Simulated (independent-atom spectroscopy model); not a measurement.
Ca₂AsI: photoelectron survey

Material: Ca₂AsI, density 3.764 g/cm³ (from a cell in the Crystallography Open Database). Peak areas are calculated for a homogeneous solid (computed cross sections, dipole angular factors, TPP-2M paths, tabulated binding energies of the elements, no chemical shifts). The TPP-2M gap parameter is set to 0, which shortens the paths if the solid is an insulator. Listed are full shells bound by more than 14 eV, with kinetic energy above 150 eV and area above 1 % of the strongest (a doublet is listed only if both partners pass the cuts on binding and kinetic energy, and then whole if its stronger partner passes 1 %); Auger lines and the 2s levels of N, O and F are left out, and shallow levels are bands in real solids.

Conditions: photon energy 1486.7 eV, 60° between source and analyser.

```
binding energy (eV)  assignment  relative intensity
               25.4       Ca 3p                 7.8
               41.7       As 3d                13.7
               44.3       Ca 3s                 5.6
               48.9     I 4d5/2                18.6
               50.6     I 4d3/2                12.9
              123.0        I 4p                25.0
              141.2    As 3p3/2                19.8
              146.2    As 3p1/2                10.3
              186.0        I 4s                 7.0
              204.7       As 3s                 9.7
              346.2    Ca 2p3/2                42.2
              349.7    Ca 2p1/2                21.6
              438.4       Ca 2s                32.7
              619.3     I 3d5/2               100.0
              630.8     I 3d3/2                68.5
              875.0     I 3p3/2                43.2
              931.0     I 3p1/2                19.1
             1072.0        I 3s                11.4
```
